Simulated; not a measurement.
As$_{2}$Ru:
```
CELL_PARAMETERS angstrom
      5.48287     0.00000     0.00000
      0.00000     6.23879     0.00000
      0.00000     0.00000     3.01018
ATOMIC_POSITIONS crystal
  As 0.32904 0.86540 0.50000
  As 0.67096 0.13460 0.50000
  As 0.82904 0.63460 0.00000
  As 0.17096 0.36540 0.00000
  Ru 0.50000 0.50000 0.50000
  Ru 0.00000 0.00000 0.00000
```

Relaxed with PBE in a plane-wave PAW code. Indices refer to the conventional cell of Pnnm, a = 5.483 Å, b = 6.239 Å, c = 3.010 Å, α = 90.00°, β = 90.00°, γ = 90.00°.

Question: Simulate the powder diffraction pattern (Co Kα, λ = 1.79026 Å; lines above 1 %) up to 2θ = 90°.

Answer: Simulated powder pattern, Co Kα, λ = 1.79026 Å (kinematic, ideal powder, no thermal factors, no anomalous dispersion; the 30 strongest lines at most, above 1 %, up to 2θ = 90°):

```json
[
 {"2θ (°)": "25.11", "d (Å)": "4.118", "I/Imax (%)": "31", "hkl": "(110)"},
 {"2θ (°)": "33.35", "d (Å)": "3.119", "I/Imax (%)": "18", "hkl": "(020)"},
 {"2θ (°)": "38.56", "d (Å)": "2.711", "I/Imax (%)": "63", "hkl": "(120)"},
 {"2θ (°)": "39.66", "d (Å)": "2.639", "I/Imax (%)": "100", "hkl": "(101)"},
 {"2θ (°)": "41.79", "d (Å)": "2.510", "I/Imax (%)": "26", "hkl": "(210)"},
 {"2θ (°)": "43.23", "d (Å)": "2.430", "I/Imax (%)": "52", "hkl": "(111)"},
 {"2θ (°)": "51.53", "d (Å)": "2.059", "I/Imax (%)": "19", "hkl": "(220)"},
 {"2θ (°)": "52.76", "d (Å)": "2.015", "I/Imax (%)": "25", "hkl": "(121)"},
 {"2θ (°)": "54.82", "d (Å)": "1.944", "I/Imax (%)": "33", "hkl": "(130)"},
 {"2θ (°)": "55.34", "d (Å)": "1.928", "I/Imax (%)": "61", "hkl": "(211)"},
 {"2θ (°)": "61.38", "d (Å)": "1.754", "I/Imax (%)": "38", "hkl": "(310)"},
 {"2θ (°)": "63.09", "d (Å)": "1.711", "I/Imax (%)": "44", "hkl": "(031)"},
 {"2θ (°)": "63.56", "d (Å)": "1.700", "I/Imax (%)": "27", "hkl": "(221)"},
 {"2θ (°)": "65.40", "d (Å)": "1.657", "I/Imax (%)": "4.1", "hkl": "(230)"},
 {"2θ (°)": "66.47", "d (Å)": "1.633", "I/Imax (%)": "8.5", "hkl": "(131)"},
 {"2θ (°)": "69.92", "d (Å)": "1.562", "I/Imax (%)": "1.7", "hkl": "(301)"},
 {"2θ (°)": "72.99", "d (Å)": "1.505", "I/Imax (%)": "18", "hkl": "(002)"},
 {"2θ (°)": "78.57", "d (Å)": "1.414", "I/Imax (%)": "2.5", "hkl": "(112)"},
 {"2θ (°)": "79.71", "d (Å)": "1.397", "I/Imax (%)": "12", "hkl": "(321)"},
 {"2θ (°)": "82.64", "d (Å)": "1.356", "I/Imax (%)": "13", "hkl": "(240)"},
 {"2θ (°)": "82.65", "d (Å)": "1.356", "I/Imax (%)": "2.7", "hkl": "(022)"},
 {"2θ (°)": "83.92", "d (Å)": "1.339", "I/Imax (%)": "4.4", "hkl": "(410)"},
 {"2θ (°)": "85.72", "d (Å)": "1.316", "I/Imax (%)": "14", "hkl": "(122)"},
 {"2θ (°)": "87.81", "d (Å)": "1.291", "I/Imax (%)": "6.7", "hkl": "(212)"}
]
```

The first step of the workflow began from a Materials Project structure, measured or hypothetical; the Crystallography Open Database files this formula in space group No. 58, but the cells were not matched. Whether it is the stable phase at ambient conditions was not checked. The PBE relaxation kept the symmetry of its start; whether a distortion lowers the energy is not shown. The run is not spin-polarised.

Potentials: the later of the program's two PAW sets.
